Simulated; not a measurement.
## What a change of settings does: CsRb

First run: DFT, PBE, PAW with the program's default frozen-core files, scalar-relativistic.

Command: `dft run input.yaml --threads 1 --pin off --max-ram 2048MiB --backend cpu --events-out ev --progress --plain --runs-dir out` It took 8.7 s on 1 thread of Arm Neoverse V2, with other jobs on the host, peak memory 0.46 GiB.

```yaml
crystal:
  lattice:
    - [2.6315164029, -3.6842471291, 0.0]
    - [2.6315164029, 3.6842471291, 0.0]
    - [0.0, 0.0, 7.2676941368]
  atoms:
    - { symbol: Cs, position: [0.0, 0.0, 0.0] }
    - { symbol: Rb, position: [0.5, 0.5, 0.5] }
kpoints:
  mp_grid: { grid: [7, 7, 5] }
  band_path:
    path:
      - [0.0, 0.0, 0.0]
      - [-0.5, 0.5, 0.0]
      - [-0.3775424232, 0.6224575768, 0.0]
      - [0.3775424232, 0.3775424232, 0.0]
      - [0.0, 0.0, 0.0]
      - [0.0, 0.0, 0.5]
      - [0.3775424232, 0.3775424232, 0.5]
      - [-0.3775424232, 0.6224575768, 0.5]
      - [-0.5, 0.5, 0.5]
    npoints: 6
scf:
  occupations: { method: fermi_dirac, width: 0.05 }
hamiltonian:
  xc: pbe
  pseudopotentials: { kind: paw }
output:
  forces: true
  stress: true
  eigenvalues: true
  efg: { contact_densities: true }
  populations: true
  write_density: true
  write_potential: true
  elf: true
  volumetric_format: npy
```

The base volume is that of a database entry, so it needn't be at zero pressure; the structure needn't be the stable phase, at rest or compressed.

This run: volume at 0.65 of the series' base cell.

It converges in 7 SCF iterations at a pressure of 1.67 GPa, cutoff 420 eV.

The input is then changed:

```diff
   occupations: { method: fermi_dirac, width: 0.05 }
+  algorithm: direct_min
 hamiltonian:
   populations: true
-  write_density: true
-  write_potential: true
-  elf: true
-  volumetric_format: npy
```

Q: What does the second run give?

A: It converges in 5 SCF iterations at a pressure of 1.67 GPa, cutoff 420 eV, free energy 0.0 meV/atom against the first run's.
